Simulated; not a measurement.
SnTe (nearly rock salt, space group No. 160) at seven volumes, DFT-LDA with PAW potentials, shape and atoms relaxed at each. One row is withheld.

```json
[
 {"V (Å³/atom)": "27.599", "P (GPa)": "5.84"},
 {"V (Å³/atom)": "28.509", "P (GPa)": "3.55"},
 {"V (Å³/atom)": "29.419", "P (GPa)": "1.61"},
 {"V (Å³/atom)": "30.329", "P (GPa)": "-0.01"},
 {"V (Å³/atom)": "31.239", "P (GPa)": "-1.36"},
 {"V (Å³/atom)": "32.149", "P (GPa)": "-2.23"},
 {"V (Å³/atom)": "33.058", "P (GPa)": "?"}
]
```

Q: Fit the shown pressures and predict the withheld one.

A: P = (3/2)B₀(x^(7/2) − x^(5/2))[1 + (3/4)(B′ − 4)(x − 1)] with x = (V₀/V)^(2/3). Least squares on the six rows gives V₀ = 30.334 Å³/atom, B₀ = 47.0 GPa, B′ = 5.95. At V = 33.058, x = 0.9443 and P = -3.13 GPa. The run itself gave -2.95 GPa. The compressed cells are almost exactly rock salt, but on expansion the two sublattices shift apart along the threefold axis and the cell stretches along it. One smooth curve through both regimes is therefore only approximate, and so are its B₀ and B′.

Space group R3m (nearly rock salt). At 30.329 Å³/atom the cell lies within 0.15 Å of space group Fm-3m (rock salt), so the lower symmetry there may be a remainder of the relaxation; at the largest volumes the distortion is clear. Symmetry was held in the LDA relaxation; of distortions, only those at the zone centre were tested. Spin–orbit coupling is left out wherever it is not named.

Potentials: the later of the program's two PAW sets.
